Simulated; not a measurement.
A starting guess for KBr:

```
CELL_PARAMETERS angstrom
      0.00000     3.29235     3.29235
      3.29235     0.00000     3.29235
      3.29235     3.29235     0.00000
ATOMIC_POSITIONS crystal
  K  0.00000 0.00000 0.00000
  Br 0.50000 0.50000 0.50000
```

Problem. What pressure does PBEsol (plane waves, PAW) find here?

Solution. -0.2 GPa.

Problem. Cell and atoms are relaxed under the start's symmetry. What changes?

Solution. The volume shrinks by 1.6 % and the energy changes by 0 meV/atom; space group Fm-3m. Structure at the end of this first relaxation, on a coarse k-mesh:
```
CELL_PARAMETERS angstrom
      0.00000     3.27488     3.27488
      3.27488     0.00000     3.27488
      3.27488     3.27488     0.00000
ATOMIC_POSITIONS crystal
  K  0.00000 0.00000 0.00000
  Br 0.50000 0.50000 0.50000
```

Symmetry was held in the PBEsol relaxation.

Potentials: the later of the program's two PAW sets.
